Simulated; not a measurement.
Here is the system:

CsNdTe2:
```
CELL_PARAMETERS angstrom
      2.34350     1.35302     8.89597
     -2.34350     1.35302     8.89597
      0.00000    -2.70605     8.89597
ATOMIC_POSITIONS crystal
  Cs 0.50000 0.50000 0.50000
  Nd 0.00000 0.00000 0.00000
  Te 0.26912 0.26912 0.26912
  Te 0.73088 0.73088 0.73088
```
Starting moments (μB, in the order of the atoms Cs Nd Te Te): 0.0 3.2 -0.1 -0.1.

This is the r²SCAN-relaxed structure.

Problem. All from plane-wave PAW r²SCAN, unless another level is named. Estimate the electron effective mass.

Solution. 4.5, 15, 19 mₑ (principal values).

Problem. Predict the band gap.

Solution. 0.90 eV (indirect).

Problem. What about the weight of the valence-edge state by species (Voronoi cells)?

Solution. Te 85 %, Nd 13 %.

Problem. What about the valence-band maximum?

Solution. at Γ.

Problem. Predict the conduction-band minimum.

Solution. at L (3 equivalent valleys).

Space group R-3m. The workflow started from an entry of the Crystallography Open Database (COD). Whether it is the stable phase at ambient conditions was not checked. The cell was relaxed with r²SCAN under the symmetry of its start; whether a distortion lowers the energy is not shown. Spin order of the final state: ferromagnetic, the only order run, not a proven ground state. The cell computed holds one magnetic atom, so no antiferromagnetic order was within reach. Caveat: open 4f shells can settle in a state that is not the lowest. Other orbital occupations within this spin state were not tried. No Hubbard U is applied. The conduction-band edge is an empty Nd 4f state, so the gap and the heavy electron mass depend on where this level of theory places the 4f levels. Point labels and valley counts follow the cell and symmetry of the run. Spin–orbit coupling is left out wherever it is not named.

Potentials: the later of the program's two PAW sets.
